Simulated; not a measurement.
Consider the following.

ZrN (rock salt)

Space group Fm-3m (No. 225); a = 4.586 Å, b = 4.586 Å, c = 4.586 Å, α = 90.00°, β = 90.00°, γ = 90.00°

```tsv
atom	site	symmetry	x	y	z
N	4a	m-3m	0.0000	0.0000	0.0000
Zr	4b	m-3m	0.5000	0.5000	0.5000
```
(The calculation used a cell of 2 atoms; values per cell refer to that cell.)

E(V) scan at fixed shape, V₀ the volume above. Symmetry pins the atoms to their sites.

Method: r2SCAN (plane waves to 500 eV, PAW, scalar-relativistic). k mesh 18×18×18 (Γ-centred), Fermi-Dirac smearing 0.05 eV. E stands for the smeared free energy. Stress and pressure are positive under compression. ZrN is run without spin polarisation. ZrN was relaxed with its symmetry unable to fall. The zero of ΔE is the relaxed starting cell.

The scan covers V/V₀ from 0.840 to 1.160 in 11 points.

Task: What pressure does the cell carry at V/V₀ = 0.840?

Result: 66.1 GPa.

Task: What is ΔE at V/V₀ = 1.160?

Result: 195 meV/atom.

Task: What is ΔE at V/V₀ = 0.840?

Result: 342 meV/atom.

(Under strain, the slope of the energy per volume gives the stress and its curvature an elastic modulus.)
